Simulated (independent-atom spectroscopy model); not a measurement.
Simulated ion backscattering from a thin film (Rutherford cross sections with L'Ecuyer screening, mean atomic weights, no energy loss or resonances); ideal resolution, and atoms about as light as the ion give no peak. Conditions: 1 MeV ⁴He ions, scattering angle 170°.

Problem. Every element of the compound shows at least one peak. Which elements are present, and in what ratio?

| energy (keV) | relative intensity |
| --- | --- |
| 497 | 30.4 |
| 638 | 100.0 |
| 748 | 27.4 |

In this model the signal per atom, relative to the largest, is 0.185 for the peak at 497, 0.457 for the peak at 638, 1.00 for the peak at 748.

Solution. Na₆MnCl₈. Assignments: 497 Na, 638 Cl, 748 Mn. Intensity over signal per atom gives Na 30.4/0.185 ≈ 160, Cl 100.0/0.457 ≈ 220, Mn 27.4/1.00 ≈ 27, in the ratio 6 : 8 : 1.
